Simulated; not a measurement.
# Th₃Si (antiAuCu3 structure)

Method: PBE, scalar-relativistic; no spin polarisation; PAW, 420 eV, Γ-centred 8×8×8 mesh, 0.05 eV Gaussian smearing; PAW files: the program's generated set soft_2.

```
Th Si
1.0
     4.78490    0.00000    0.00000
     0.00000    4.78490    0.00000
     0.00000    0.00000    4.78490
Th Si
3 1
Direct
  0.00000 0.50000 0.50000
  0.50000 0.50000 0.00000
  0.50000 0.00000 0.50000
  0.00000 0.00000 0.00000
```

The start was a prototype's sites filled with these elements, not a measured cell.

The cell above was scaled in volume, its shape and atoms being fixed by the lattice's symmetry. Energies are counted from the cell above.

Cell and atoms are those of this level's equilibrium.

```csv
V (Å³/atom),ΔE (meV/atom),P from the stress (GPa)
25.882,20.12,4.51
26.292,10.36,3.15
26.840,2.49,1.50
27.388,0.00,-0.01
27.936,2.47,-1.39
28.483,9.40,-2.63
29.305,27.25,-4.29
30.127,53.08,-5.73
```

Q: Do the energies and the pressures agree? Compare −ΔE/ΔV between neighbouring points (1 meV/Å³ = 0.1602 GPa) with the mean of their pressures.

A: 
```tsv
interval (Å³/atom)	−ΔE/ΔV (GPa)	mean P (GPa)
25.88 to 26.29	3.8	3.8
26.29 to 26.84	2.3	2.3
26.84 to 27.39	0.7	0.7
27.39 to 27.94	-0.7	-0.7
27.94 to 28.48	-2.0	-2.0
28.48 to 29.31	-3.5	-3.5
29.31 to 30.13	-5.0	-5.0
```
They differ by 0.03 GPa at most.

Q: What do the two routes give for V0, B0 and B0′?

A: A third-order Birch–Murnaghan fit of the energies: V0 = 27.38 Å³/atom, B0 = 72 GPa, B0′ = 3.8. A polynomial of P in ln V, with B = −dP/d ln V at P = 0: V0 = 27.38 Å³/atom, B0 = 72 GPa, B0′ = 3.8.

B0·V0 = 71.9 GPa × 27.38 Å³ = 12.28 eV/atom sets the scale: near the minimum ΔE ≈ ½ B0 V0 x², with x = V/V0 − 1, and a pressure of 0.7 GPa squeezes the volume by about 1 %. At the ends of the curve: x = −5.5 % predicts 18.4 meV/atom and the run gives 20.1; x = +10.0 % predicts 61.8 meV/atom and the run gives 53.1. The lopsidedness is anharmonic: atoms resist being pushed together more than being pulled apart.

These numbers lack spin–orbit coupling. The run is a metal.

Run times: 8 of the runs behind this (PBE single point; inputs of 4 atoms) took 8.3 to 55 s of wall time each (median 11 s), on 2 threads (processor not recorded). The program was a development build.
